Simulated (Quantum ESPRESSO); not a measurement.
```
WCu2S4
1.0
    5.36190     0.00000     0.00000
    0.00000     5.36190     0.00000
    0.00000     0.00000    15.60000
S Cu W
4 2 1
Direct
  0.75937   0.75937   0.91754
  0.75937   0.24063   0.08246
  0.24063   0.24063   0.91754
  0.24063   0.75937   0.08246
  0.00000   0.50000   0.00000
  0.50000   0.00000   0.00000
  0.00000   0.00000   0.00000
```

The layer was cut from Materials Project entry mp-557373 and relaxed with PBEsol in a cell 15.6 Å high, with the Coulomb interaction truncated along z.

What does norm-conserving PBEsol (Quantum ESPRESSO, 92 Ry, scalar-relativistic) give for the electronic structure near the Fermi level?

The PBEsol gap is indirect, 1.61 eV, from M to Γ; the smallest direct gap is 2.00 eV. The valence-band maximum lies 5.69 eV below the vacuum level. Spin-orbit coupling is left out, which matters for elements this heavy: edges can move by tenths of an eV. The 3d shell has no Hubbard U; the runs are without spin polarisation, and magnetic order was not tried.

This is a model layer cut from the bulk structure; whether it is stable on its own was not checked.
